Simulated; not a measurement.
TiGeO in space group P4/nmm (No. 129; Ti on 2c, Ge on 2a, O on 2c) at seven volumes, PBEsol (plane waves, PAW), shape and atoms relaxed at each. One row is withheld.

```csv
V (Å³/atom),P (GPa)
11.307,17.41
11.680,10.53
12.053,4.78
12.425,0.00
12.798,-3.95
13.171,?
13.544,-9.77
```

Fit the shown pressures and predict the withheld one.

Third-order Birch–Murnaghan: P = (3/2)B₀(x^(7/2) − x^(5/2))[1 + (3/4)(B′ − 4)(x − 1)] with x = (V₀/V)^(2/3). Least squares on the six rows gives V₀ = 12.427 Å³/atom, B₀ = 143.3 GPa, B′ = 5.37. At V = 13.171, x = 0.9620 and P = -7.13 GPa. The run itself gave -7.17 GPa.

The start of the workflow was typed in or built on a structure type; neither database checked (COD, Materials Project) lists it. Its standing as an ambient phase is unchecked. Symmetry was held in the PBEsol relaxation; whether a distortion lowers the energy is not shown. The workflow began spin-polarised and lost its moments. The volume moved by -19 % from the start of the relaxation.

Potentials: the earlier of the program's two PAW sets. The files were generated under PBE; for other functionals the program regenerates the frozen cores, and for LDA and PBEsol the local potential too.
